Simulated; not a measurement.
A starting guess for GeW:

```xyz
2
Lattice="3.5539 0.0000 0.0000 -1.7770 3.0778 0.0000 0.0000 0.0000 3.4685" Properties=species:S:1:pos:R:3 pbc="T T T"
W      0.0000     0.0000     0.0000
Ge     1.7770     1.0259     1.7342
```

Task: What pressure does the unnamed program at the PBE level (PAW) find here?

Result: -19.4 GPa.

Task: Cell and atoms are relaxed under the start's symmetry. What changes?

Result: The volume shrinks by 15.0 % and the energy changes by -231 meV/atom; space group P-6m2. Structure at the end of this first relaxation, on a coarse k-mesh:
```xyz
2
Lattice="3.2141 0.0000 0.0000 -1.6070 2.7835 0.0000 0.0000 0.0000 3.6058" Properties=species:S:1:pos:R:3 pbc="T T T"
W      0.0000     0.0000     0.0000
Ge     1.6070     0.9278     1.8029
```

A made-up cell: these elements were put on the sites of a structure type; neither database checked (COD, Materials Project) lists it. Its standing as an ambient phase is unchecked. Symmetry was held in the PBE relaxation; whether a distortion lowers the energy is not shown. The run is not spin-polarised. Scalar-relativistic: spin–orbit coupling is off unless named, which matters more the heavier the elements.

Potentials: the later of the program's two PAW sets.
